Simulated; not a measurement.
Given:

MnAu:
```cif
data_Au2Mn2
_chemical_formula_sum 'Mn2 Au2'
_space_group_name_H-M_alt 'P 1'
_space_group_IT_number 1
_cell_length_a 3.29778
_cell_length_b 3.29778
_cell_length_c 6.04537
_cell_angle_alpha 90.000
_cell_angle_beta 90.000
_cell_angle_gamma 90.000
loop_
_space_group_symop_operation_xyz
  'x, y, z'
loop_
_atom_site_label
_atom_site_type_symbol
_atom_site_fract_x
_atom_site_fract_y
_atom_site_fract_z
_atom_site_occupancy
Mn1 Mn 0.50000 0.50000 0.00000 1
Au1 Au 0.00000 0.00000 0.75000 1
Mn2 Mn 0.50000 0.50000 0.50000 1
Au2 Au 0.00000 0.00000 0.25000 1
```
The run is spin-polarised.

This is the r²SCAN-relaxed structure.

Task: All from r²SCAN (plane waves, PAW), unless another level is named. Estimate the magnetic order.

Result: antiferromagnetic.

Space group P4/mmm. The cell is doubled along c by the spin order. Its axis ratio per formula unit, (c/2)/a = 0.92, departs by over 6 % from that of the cubic CsCl-type start; the spin order allows a tetragonal distortion, but its size may be an error of the functional. The cell keeps a stress of up to 0.2 GPa. The r²SCAN relaxation kept the symmetry of its start, as lowered by the spin order; its stability against distortions is not shown here. The final state is antiferromagnetic, chosen from 4 collinear starts compared on coarse meshes (ties went to the first, and starts can fall back to one state), not a proven ground state. Other orbital occupations within this spin state were not tried. For itinerant 3d metals, meta-GGAs of the SCAN family and hybrids are commonly reported to give too large moments. Spin–orbit coupling is left out wherever it is not named.

Potentials: the later of the program's two PAW sets.
